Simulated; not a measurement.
The relaxed structure here is a generated cell of W2C: the first start was made by a random draw of sites in a space group, and the end was not matched to a known phase here, so it may be hypothetical.

The end point of a relaxation of W$_{2}$C. Space group P4/mmm (No. 123). All values below come from PBEsol (plane waves to 420 eV, PAW, scalar-relativistic).

Space group P4/mmm (No. 123); a = 4.0589 Å, b = 4.0589 Å, c = 2.7382 Å, α = 90.00°, β = 90.00°, γ = 90.00°

| atom | site | symmetry | x | y | z |
|---|---|---|---|---|---|
| C | 1a | 4/mmm | 0.0000 | 0.0000 | 0.0000 |
| W | 2f | mmm. | 0.0000 | 0.5000 | 0.0000 |

- Volume per atom = 15.04 Å³
- Band gap = zero (metallic)
- Density of states at the Fermi level = about 0.78 states/eV/atom (0.05 eV Fermi–Dirac broadening, 12×12×17 k-mesh)
- Shortest distances = C–W 2.03 Å; C–C 2.74 Å; W–W 2.74 Å
- k-mesh = 12×12×17

Band energies at high-symmetry points (eV from the Fermi level; labels of this space group; no spin-orbit coupling), from −5 eV up to 2.1 eV:

| point | energies |
|---|---|
| Γ | -3.64 -3.57 -2.96 -1.57 -1.57 1.54 1.54 2.01 |
| X | -4.26 -3.92 -3.62 -2.41 -1.40 -0.34 0.22 |
| M | -3.78 -3.78 -1.55 -1.09 -1.09 -0.87 1.33 |
| Z | -4.19 -3.35 -3.35 -3.20 -2.71 -0.12 -0.12 0.24 0.24 |
| R | -2.95 -2.46 -2.10 -1.62 -0.98 -0.19 1.28 |
| A | -4.21 -0.33 -0.33 0.74 0.92 |

No spin polarisation in the result.

The run could not lower the symmetry of its start; a shaken copy of this end point relaxes with PBEsol to P4/mmm (No. 123), 1.21 eV/atom lower.
